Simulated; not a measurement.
An input:

Input:
```yaml
crystal:
  lattice:
    - [3.6078474676, 0.0, 0.0]
    - [-1.8039237338, 3.1244875599, 0.0]
    - [0.0, 0.0, 6.5496240374]
  atoms:
    - { symbol: Ti, position: [0.3333333333, 0.6666666667, 0.0334619783] }
    - { symbol: Te, position: [0.0, 0.0, 0.7486332826] }
    - { symbol: S, position: [0.6666666667, 0.3333333333, 0.2179047392] }
kpoints:
  mp_grid: { grid: [13, 13, 6] }
hamiltonian:
  xc: r2scan
  pseudopotentials: { kind: paw }
scf:
  occupations: { method: gaussian, width: 0.05 }
relax:
  f_tol: 0.01
  max_steps: 60
  cell: { stress_tol: 0.008 }
output: { eigenvalues: true }
```

How many symmetry operations and irreducible k-points will the run report?

6 operations, 112 of 1014 k-points.

With a cutoff of 500 eV, how many plane waves at Γ?

1907.

It took very roughly 2.2 core-minutes on shared server cores.

Space group P3m1. The workflow started from a Materials Project entry (that database holds measured and hypothetical structures alike); the Crystallography Open Database copy checked does not list it. Whether it is the stable phase at ambient conditions was not checked. Symmetry was held in the r²SCAN relaxation; whether a distortion lowers the energy is not shown. No spin polarisation was allowed. A crystal of weakly bound layers computed without a dispersion correction: the cell and the soft elastic constants depend strongly on that. Scalar-relativistic: spin–orbit coupling is off unless named, which matters more the heavier the elements.

Potentials: the later of the program's two PAW sets.

The program is a plane-wave DFT code.
